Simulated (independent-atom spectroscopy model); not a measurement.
## X-ray reflectivity of HfN / Ir / Si / MgO

Model calculation of the specular X-ray reflectivity by Parratt recursion with Névot-Croce roughness and Henke factors; no beam divergence or background; θ is the grazing angle of incidence, not 2θ. Photon energy 8047.8 eV; layers from the top.

```csv
layer,density (g/cm³),thickness (nm),roughness of its top (nm)
HfN,12.74,26.1,0.12
Ir,21.06,2.21,0.11
Si,2.02,6.87,0.74
MgO,3.58,substrate,0.68
```

```csv
θ (°),log₁₀ R
0.08,-0.01
0.11,-0.02
0.14,-0.02
0.17,-0.03
0.2,-0.03
0.23,-0.04
0.26,-0.04
0.29,-0.05
0.32,-0.06
0.35,-0.08
0.38,-0.10
0.41,-0.13
0.44,-0.23
0.47,-0.65
0.5,-0.60
0.53,-1.18
0.56,-1.20
0.59,-0.90
0.62,-1.37
0.65,-2.45
0.68,-1.30
0.71,-1.24
0.74,-1.73
0.77,-3.34
0.8,-1.68
0.83,-1.47
0.86,-1.71
0.89,-2.76
0.92,-2.29
0.95,-1.76
0.98,-1.76
1.01,-2.20
1.04,-3.57
1.07,-2.33
1.1,-2.01
1.13,-2.11
1.16,-2.65
1.19,-4.25
1.22,-2.64
1.25,-2.34
1.28,-2.41
1.31,-2.88
1.34,-5.93
1.37,-3.03
1.4,-2.63
1.43,-2.64
1.46,-3.02
1.49,-4.39
1.52,-3.44
1.55,-2.94
```

The reflectivity stays below one half from 0.47° on. Away from its ends the grid shows 9 minima deeper than 0.02 in log₁₀ R, and log₁₀ R is -2.9 at 1.55°.
